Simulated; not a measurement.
HgTe:
Space group P3₂21 (No. 154); a = b = 4.435 Å, c = 10.064 Å, α = β = 90.00°, γ = 120.00°

```json
[
 {"atom": "Hg", "site": "3a", "symmetry": ".2.", "x": "0.6428", "y": "0.6428", "z": "0.0000"},
 {"atom": "Te", "site": "3b", "symmetry": ".2.", "x": "0.5496", "y": "0.5496", "z": "0.5000"}
]
```

Relaxed with LDA.

Question: Decompose the optical modes at the zone centre into irreducible representations, and say which are infrared and Raman allowed.

Answer: Point group 32: Γ_opt = 2A1 + 3A2 + 5E. Infrared: A2, E. Raman: A1, E.

Question: Assign frequencies (DFPT, the unnamed program at the LDA level (PAW); without the LO–TO term).

Answer: A2 25, E 33, A1 36, E 63, A2 82, E 84, A1 94, E 115, E 159, A2 168 cm⁻¹.

Space group P3_221. The workflow started from a Materials Project entry (that database holds measured and hypothetical structures alike); the Crystallography Open Database copy checked does not list it. It is not the phase usual at ambient conditions (space group No. 216). The LDA relaxation kept the symmetry of its start; whether a distortion lowers the energy is not shown. Scalar-relativistic: spin–orbit coupling is off unless named, which matters more the heavier the elements.

Potentials: the later of the program's two PAW sets.
